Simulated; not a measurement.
Relaxed candidate structures of WSe2:

A. Pn-3m, origin choice 1 (No. 224), cP6, AFLOW prototype A2B_cP6_224_b_a (C3, as in Cu2O); a = 5.407 Å, b = 5.407 Å, c = 5.407 Å, α = 90.00°, β = 90.00°, γ = 90.00°; Se 4b (0.250, 0.250, 0.250); W 2a (0.000, 0.000, 0.000); non-magnetic

B. P6₃/mmc (No. 194), hP6; a = 4.2710 Å, b = 4.2710 Å, c = 7.9428 Å, α = 90.00°, β = 90.00°, γ = 120.00°; W 2c (0.333, 0.667, 0.250); Se 2a (0.000, 0.000, 0.000); Se 2d (0.667, 0.333, 0.250); ferromagnetic

C. P2 (No. 3), mP12; a = 5.880 Å, b = 5.784 Å, c = 11.202 Å, α = 90.00°, β = 105.03°, γ = 90.00°; W 2e (0.177, 0.947, 0.699); W 2e (0.496, 0.659, 0.211); Se 1b (0.000, 0.144, 0.500); Se 1c (0.500, 0.732, 0.000); Se 2e (0.093, 0.760, 0.204); Se 2e (0.306, 0.659, 0.572); Se 2e (0.557, 0.240, 0.191); non-magnetic

D. P4₂/mnm (No. 136), tP6, rutile type; a = b = 6.145 Å, c = 3.402 Å, α = β = γ = 90.00°; W 2a (0.000, 0.000, 0.000); Se 4g (0.213, 0.213, 0.500); non-magnetic

E. P3₁21 (No. 152), hP9, AFLOW prototype A2B_hP9_152_c_a (as in SiO2); a = b = 6.666 Å, c = 7.262 Å, α = β = 90.00°, γ = 120.00°; W 3a (0.555, 0.555, 0.000); Se 6c (0.382, 0.311, 0.260); non-magnetic

F. Pnma (No. 62), oP12; a = 5.929 Å, b = 3.313 Å, c = 13.777 Å, α = β = γ = 90.00°; W 4c (0.189, 0.750, 0.494); Se 4c (0.085, 0.250, 0.364); Se 4c (0.078, 0.750, 0.100); non-magnetic

Order them by energy per atom (lowest first) at the level r2SCAN (plane waves to 500 eV, PAW, scalar-relativistic).

F (reference, the lowest among the structures calculated here), D (+0.40 eV/atom), C (+0.63 eV/atom), E (+0.71 eV/atom), A (+0.78 eV/atom), B (+1.31 eV/atom)

F relaxed into layers stacked along c. 3 other generated cells of layers, chains or molecules, poorly bound without dispersion, are left out. Each run could gain symmetry but not lose that of its start, so entries can be saddle points. All six are generated, hypothetical cells (placed on structure types or drawn at random). B is of the Ni₂In type and is not the layered 2H phase of WSe2, which has the same space group and is not among the candidates. Each structure is listed in the lowest spin state found for it. Energies are at zero temperature and pressure, without zero-point motion. Each cell has its own k-point mesh; energy differences are given only to the digits this allows. Spin states reached: non-magnetic, ferromagnetic; non-magnetic ones ran without spin or lost their moments; spin orders were not searched systematically. Without a van der Waals term the distances between weakly bound units are poorly fixed. Spin-orbit coupling is missing; with elements this heavy it can move band edges by tenths of an eV or more. Gaps of cells over 8 atoms come from the SCF mesh and high-symmetry points alone.
